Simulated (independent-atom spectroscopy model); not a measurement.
## Simulated characterisation of Ti₃Al

Density 4.224 g/cm³ (from a cell in the Crystallography Open Database); formula mass 171 g/mol; mass fractions Ti 84.2 %, Al 15.8 %.

**Core-loss edges.** Simulated for a thin specimen: atoms × partial cross section (first Born approximation, Dirac-Hartree-Slater continuum), single scattering, no white lines or giant resonances. Listed are K, p, d and f edges from 35 to 3200 eV; where a pair is split by more than 0.35 of the window only the lower edge is given, and overlap of windows is ignored.

Conditions: 80 keV beam, collection semi-angle 50 mrad, window 100 eV.

| edge (eV) | assignment | relative intensity | cross section (b) |
| --- | --- | --- | --- |
| 72 | Al L2,3 | 100.0 | 237000 |
| 454 | Ti L2,3 | 18.3 | 14500 |
| 1559 | Al K | 0.12 | 274 |

**Electron mean free paths.** Computed with TPP-2M (inelastic) and free-atom Dirac partial waves (elastic, transport); the effective attenuation length for overlayers is L = λ(1 − 0.738 ω) with albedo ω = λ/(λ + λ_tr). The TPP-2M gap parameter is set to 0, which shortens the paths if the solid is an insulator. Both formulas are extrapolated above 2 keV.

TPP-2M valence count per formula unit: 15; free-electron plasmon energy 17.5 eV.

```
energy (eV)  inelastic λ (nm)  elastic (nm)  transport (nm)  albedo  attenuation length (nm)
        500              1.29         0.589            3.06   0.297                     1.01
        700              1.65         0.719            4.76   0.257                     1.34
        819              1.86         0.792            5.92   0.239                     1.53
       1000              2.16         0.895            7.80   0.217                     1.82
       1980              3.70          1.40            21.3   0.148                     3.29
       3000              5.18          1.87            40.3   0.114                     4.75
       8000              11.7          3.96             199   0.056                     11.3
      10000              14.2          4.73             288   0.047                     13.7
```

**X-ray fluorescence.** Calculated with the Sherman equation for a thick sample under monochromatic light: primary fluorescence only, ideal detector. Only a fixed set of main lines is modelled (Kα, Kβ; from Sc Lℓ, Lη, Lα, Lβ1-4,6,15, Lγ1-3; from Gd Mα and Mβ, which are rough), and Siegbahn partners within 80 eV are merged at their weighted mean. Lines under 1 keV or 0.3 % are left out.

Conditions: 8.048 keV photons, incidence 90°, take-off 30° from the surface.

| energy (keV) | assignment | relative intensity | depth (μm) |
| --- | --- | --- | --- |
| 4.509 | Ti Kα1,2 | 100.0 | 5.4 |
| 4.932 | Ti Kβ1,3 | 15.0 | 6.2 |

The depth is the 1/e sampling depth of each line in this geometry.

**Photoelectron survey.** Simulated survey. Each area is atoms × Dirac-Hartree-Slater cross section × dipole angular factor (unpolarised light) × TPP-2M mean free path, with flat transmission and tabulated elemental binding energies, so there are no chemical shifts. The TPP-2M gap parameter is set to 0, which shortens the paths if the solid is an insulator. At this photon energy non-dipole terms are ignored and TPP-2M is extrapolated. Listed are full shells bound by more than 14 eV, with kinetic energy above 150 eV and area above 1 % of the strongest (a doublet is listed only if both partners pass the cuts on binding and kinetic energy, and then whole if its stronger partner passes 1 %); Auger lines and the 2s levels of N, O and F are left out, and shallow levels are bands in real solids.

Conditions: photon energy 2984.3 eV, 45° between source and analyser.

```
binding energy (eV)  assignment  relative intensity
               32.6       Ti 3p                18.6
               58.7       Ti 3s                16.0
               72.6       Al 2p                 3.0
              117.8       Al 2s                 6.7
              453.8    Ti 2p3/2                93.8
              460.2    Ti 2p1/2                48.9
              560.9       Ti 2s               100.0
             1559.0       Al 1s                68.8
```
